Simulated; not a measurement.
ZnF2:
```
CELL_PARAMETERS angstrom
      4.71711     0.00000     0.00000
      0.00000     4.71711     0.00000
      0.00000     0.00000     3.12869
ATOMIC_POSITIONS crystal
  Zn 0.50000 0.50000 0.50000
  Zn 0.00000 0.00000 0.00000
  F  0.69616 0.69616 0.00000
  F  0.30384 0.30384 0.00000
  F  0.80384 0.19616 0.50000
  F  0.19616 0.80384 0.50000
```

Relaxed with PBEsol.

Q: Give the optical modes at the zone centre with their infrared activity from DFPT, PBEsol (plane waves, PAW).

A: Transverse frequencies, without the LO–TO term; a row sums one degenerate level.

```tsv
ω (cm⁻¹)	degeneracy	IR ((D/Å)²/amu)	activity	symmetry
63	1	0.00	IR-inactive	B1g
115	1	0.00	IR-inactive	B1u
161	2	7.91	IR	Eu
238	2	0.59	IR	Eu
239	2	0.00	IR-inactive	Eg
239	1	0.00	IR-inactive	A2g
292	1	11.35	IR	A2u
329	1	0.00	IR-inactive	A1g
352	1	0.00	IR-inactive	B1u
373	2	12.60	IR	Eu
504	1	0.00	IR-inactive	B2g
```

Q: How high does the top mode go among those that the LO–TO term moves?

A: 488 cm⁻¹ for q along x, 488 cm⁻¹ for q along y, 464 cm⁻¹ for q along z.

Space group P4_2/mnm (rutile). Symmetry was held in the PBEsol relaxation; phonons on a q-mesh show no instability.

Potentials: the later of the program's two PAW sets.
